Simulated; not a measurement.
# PaCl2 (fluorite structure)

Method: LDA, scalar-relativistic; collinear spin; PAW, 420 eV, 8×8×8 k-mesh, Gaussian smearing of 0.05 eV; PAW files: the program's generated set soft_2.

Space group Fm-3m (No. 225). a = 6.394 Å, b = 6.394 Å, c = 6.394 Å, α = 90.00°, β = 90.00°, γ = 90.00°
| atom | site | symmetry | x | y | z |
| --- | --- | --- | --- | --- | --- |
| Pa | 4a | m-3m | 0.0000 | 0.0000 | 0.0000 |
| Cl | 8c | -43m | 0.2500 | 0.7500 | 0.7500 |

The cell came from substitution into a structure type; whether the compound takes it is for experiment to say.

Magnetic state: ferromagnetic, site spin moments Pa 0.33 μB.

Problem. Which orbitals carry the states at the Fermi level, and how many states are there?

Solution. Within 0.1 eV of it: Pa 5f 83 %, Pa 6d 15 % (shares among the projected shells). The Fermi level sits on a steep edge: the density of states is 4.5, 5.3 and 11.6 states/eV per cell at −0.1, 0 and +0.1 eV.

Density of states (tetrahedra, averaged over 0.4 eV; states/eV per cell of 3 atoms; energy in eV from the Fermi level):

```csv
E (eV),DOS
-5.65,4.9
-5.25,0.0
-4.85,0.0
-4.45,0.0
-4.05,0.0
-3.65,0.0
-3.25,0.0
-2.85,0.0
-2.45,0.0
-2.05,0.0
-1.65,0.0
-1.25,0.0
-0.85,0.1
-0.45,4.7
-0.05,6.3
0.35,11.2
0.75,10.3
1.15,9.6
1.55,2.3
1.95,1.0
2.35,3.5
2.75,2.3
3.15,2.1
3.55,3.0
3.95,2.4
4.35,1.4
4.75,1.7
5.15,1.4
```

Semilocal functionals without a Hubbard U often give a metal, as here, for f-electron compounds that are insulators. These numbers lack spin–orbit coupling. The run wasn't fully tested for a lower electronic state. Site moments are of spin, integrated over atomic spheres. No antiparallel order was tried.

Time and hardware: the run behind this (3 atoms in its input, 3 SCF iterations) needed 12 s on 4 threads of Arm Neoverse N1, with a peak memory of 0.46 GiB. The command was `dft run input.yaml --threads 4 --pin off --max-ram 4096MiB --backend cpu --events-out ev --progress --plain --runs-dir out`. The host was shared with other jobs. The program was a development build.
